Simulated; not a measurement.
AlNi3:
```
CELL_PARAMETERS angstrom
      3.56682     0.00000     0.00000
      0.00000     3.56682     0.00000
      0.00000     0.00000     3.56682
ATOMIC_POSITIONS crystal
  Al 0.00000 0.00000 0.00000
  Ni 0.00000 0.50000 0.50000
  Ni 0.50000 0.00000 0.50000
  Ni 0.50000 0.50000 0.00000
```
The run is spin-polarised; the three Ni moments are parallel, about 0.3 μB each, with a small opposite moment on Al (0.74 μB per cell in total).

Relaxed with PBE.

### Question
Which orbitals make up the states near the Fermi level in PBE in a plane-wave PAW code?

### Answer
Within 0.5 eV of the Fermi level: Ni 3d 86 %. Projections are on Löwdin-orthogonalised atomic valence shells; empty p or d shells of many metals are not among them.

### Question
Tabulate the density of states.

### Answer
States/eV per cell of 4 atoms, in 0.25 eV bins, energy from the Fermi level.

| E (eV) | total | Ni 3d | Al 3p | Ni 4s |
|---|---|---|---|---|
| -7.85 | 0.53 | 0.02 | 0.10 | 0.22 |
| -7.60 | 0.63 | 0.03 | 0.12 | 0.25 |
| -7.35 | 0.68 | 0.04 | 0.13 | 0.25 |
| -7.10 | 0.64 | 0.05 | 0.13 | 0.21 |
| -6.85 | 0.60 | 0.06 | 0.12 | 0.17 |
| -6.60 | 0.62 | 0.08 | 0.14 | 0.16 |
| -6.35 | 0.74 | 0.11 | 0.19 | 0.18 |
| -6.10 | 0.84 | 0.15 | 0.22 | 0.19 |
| -5.85 | 0.99 | 0.24 | 0.24 | 0.19 |
| -5.60 | 0.90 | 0.26 | 0.24 | 0.19 |
| -5.35 | 0.74 | 0.15 | 0.28 | 0.23 |
| -5.10 | 1.02 | 0.25 | 0.37 | 0.28 |
| -4.85 | 1.43 | 0.45 | 0.48 | 0.34 |
| -4.60 | 1.80 | 0.75 | 0.48 | 0.36 |
| -4.35 | 1.97 | 1.01 | 0.44 | 0.31 |
| -4.10 | 2.48 | 1.49 | 0.47 | 0.33 |
| -3.85 | 2.52 | 1.70 | 0.42 | 0.28 |
| -3.60 | 2.60 | 2.00 | 0.24 | 0.26 |
| -3.35 | 4.31 | 3.48 | 0.29 | 0.44 |
| -3.10 | 8.53 | 7.14 | 0.64 | 0.56 |
| -2.85 | 7.67 | 6.73 | 0.67 | 0.12 |
| -2.60 | 7.30 | 6.41 | 0.54 | 0.16 |
| -2.35 | 7.03 | 6.17 | 0.51 | 0.13 |
| -2.10 | 7.91 | 7.35 | 0.23 | 0.11 |
| -1.85 | 7.87 | 7.37 | 0.19 | 0.09 |
| -1.60 | 5.21 | 4.80 | 0.16 | 0.08 |
| -1.35 | 6.90 | 6.54 | 0.12 | 0.09 |
| -1.10 | 13.76 | 13.28 | 0.11 | 0.20 |
| -0.85 | 12.11 | 11.54 | 0.13 | 0.27 |
| -0.60 | 8.85 | 8.21 | 0.14 | 0.19 |
| -0.35 | 7.22 | 6.40 | 0.13 | 0.21 |
| -0.10 | 3.47 | 2.95 | 0.10 | 0.13 |
| 0.15 | 3.09 | 2.65 | 0.12 | 0.08 |
| 0.40 | 1.13 | 0.75 | 0.18 | 0.03 |
| 0.65 | 0.77 | 0.45 | 0.23 | 0.03 |
| 0.90 | 1.34 | 0.82 | 0.36 | 0.09 |
| 1.15 | 1.97 | 1.10 | 0.58 | 0.16 |
| 1.40 | 1.84 | 0.90 | 0.60 | 0.17 |
| 1.65 | 1.47 | 0.61 | 0.53 | 0.15 |
| 1.90 | 1.28 | 0.47 | 0.49 | 0.14 |
| 2.15 | 1.14 | 0.37 | 0.46 | 0.13 |
| 2.40 | 1.03 | 0.30 | 0.43 | 0.12 |
| 2.65 | 0.92 | 0.24 | 0.39 | 0.11 |
| 2.90 | 0.82 | 0.19 | 0.35 | 0.09 |
| 3.15 | 0.72 | 0.15 | 0.31 | 0.08 |
| 3.40 | 0.65 | 0.13 | 0.28 | 0.07 |
| 3.65 | 0.69 | 0.14 | 0.25 | 0.07 |
| 3.90 | 0.86 | 0.18 | 0.23 | 0.16 |
| 4.15 | 1.09 | 0.22 | 0.20 | 0.35 |
| 4.40 | 1.30 | 0.24 | 0.22 | 0.50 |
| 4.65 | 1.44 | 0.23 | 0.31 | 0.51 |

Space group Pm-3m (Cu3Au type). The PBE relaxation kept the symmetry of its start. The final state is ferromagnetic, the only order run, not a proven ground state.

Potentials: the earlier of the program's two PAW sets.
